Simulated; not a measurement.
MgO (CsCl type, Pm-3m), PBEsol (plane waves, PAW): ε∞ = 3.78, cell volume 18.26 Å³. Infrared-active transverse modes:

```tsv
ω_TO (cm⁻¹)	oscillator strength S_xx (e²/amu)
127.8	0.4746
```

Question: Compute the static dielectric constant.

Answer: Each mode adds (4.921e7/V) S/ω²: 78.22. So ε0 = 82.0.

Question: What LO frequency does the Lyddane–Sachs–Teller relation give?

Answer: ω_LO = ω_TO √(ε0/ε∞) = 596 cm⁻¹.

This is a known high-pressure phase of the composition, computed here at zero pressure and temperature. The cell was relaxed with PBEsol under the symmetry of its start. At this level the phase is dynamically unstable (imaginary phonons).

Potentials: the earlier of the program's two PAW sets. The files were generated under PBE; for other functionals the program regenerates the frozen cores, and for LDA and PBEsol the local potential too.
